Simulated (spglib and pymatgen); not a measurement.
Space group Pa-3 (No. 205); a = 6.0084 Å, b = 6.0084 Å, c = 6.0084 Å, α = 90.00°, β = 90.00°, γ = 90.00°

```
atom  site  symmetry       x       y       z
----  ----  --------  ------  ------  ------
As      8c       .3.  0.3841  0.3841  0.3841
Pt      4a      .-3.  0.0000  0.0000  0.0000
```

### Question
List the strongest reflections for Cu Kα radiation (λ = 1.54184 Å).

### Answer
Simulated powder pattern, Cu Kα, λ = 1.54184 Å (kinematic, ideal powder, no thermal factors, no anomalous dispersion; the 30 strongest lines at most, above 1 %, up to 2θ = 90°):

```json
[
 {"2θ (°)": "25.68", "I/Imax (%)": "57", "hkl": "(111)"},
 {"2θ (°)": "29.74", "I/Imax (%)": "80", "hkl": "(200)"},
 {"2θ (°)": "33.35", "I/Imax (%)": "28", "hkl": "(210)"},
 {"2θ (°)": "36.64", "I/Imax (%)": "24", "hkl": "(211)"},
 {"2θ (°)": "42.56", "I/Imax (%)": "53", "hkl": "(220)"},
 {"2θ (°)": "50.37", "I/Imax (%)": "100", "hkl": "(311)"},
 {"2θ (°)": "52.78", "I/Imax (%)": "19", "hkl": "(222)"},
 {"2θ (°)": "55.11", "I/Imax (%)": "9.8", "hkl": "(302)"},
 {"2θ (°)": "57.38", "I/Imax (%)": "13", "hkl": "(321)+(312)"},
 {"2θ (°)": "68.01", "I/Imax (%)": "17", "hkl": "(331)"},
 {"2θ (°)": "70.03", "I/Imax (%)": "20", "hkl": "(420)+(402)"},
 {"2θ (°)": "72.03", "I/Imax (%)": "5.5", "hkl": "(421)+(412)"},
 {"2θ (°)": "74.00", "I/Imax (%)": "2.7", "hkl": "(332)"},
 {"2θ (°)": "77.89", "I/Imax (%)": "18", "hkl": "(422)"},
 {"2θ (°)": "83.63", "I/Imax (%)": "36", "hkl": "(511)+(333)"},
 {"2θ (°)": "87.41", "I/Imax (%)": "5.9", "hkl": "(423)+(502)"},
 {"2θ (°)": "89.30", "I/Imax (%)": "3.6", "hkl": "(512)+(521)"}
]
```

The structure is the DFT-relaxed one (GGA, GGA+U or r2SCAN) of Materials Project entry mp-2513. (spglib and pymatgen; tolerance 0.01 Å.)
